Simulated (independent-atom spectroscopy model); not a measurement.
Simulated ion backscattering from a thin film (Rutherford cross sections with L'Ecuyer screening, mean atomic weights, no energy loss or resonances); ideal resolution, and atoms about as light as the ion give no peak. Conditions: 1 MeV ⁴He ions, scattering angle 160°.

Problem. Which composition gives this spectrum?

```tsv
energy (keV)	relative intensity
800	45.6
864	100.0
894	76.4
```

In this model the signal per atom, relative to the largest, is 0.298 for the peak at 800, 0.654 for the peak at 864, 1.00 for the peak at 894.

A. LaGa₂Pd₂
B. LaGa₃Pd₂
C. LaGa₃Pd
D. LaGa₆Pd

Solution. A. Assignments: 800 Ga, 864 Pd, 894 La. Intensity over signal per atom gives Ga 45.6/0.298 ≈ 150, Pd 100.0/0.654 ≈ 150, La 76.4/1.00 ≈ 76, in the ratio 2 : 2 : 1.
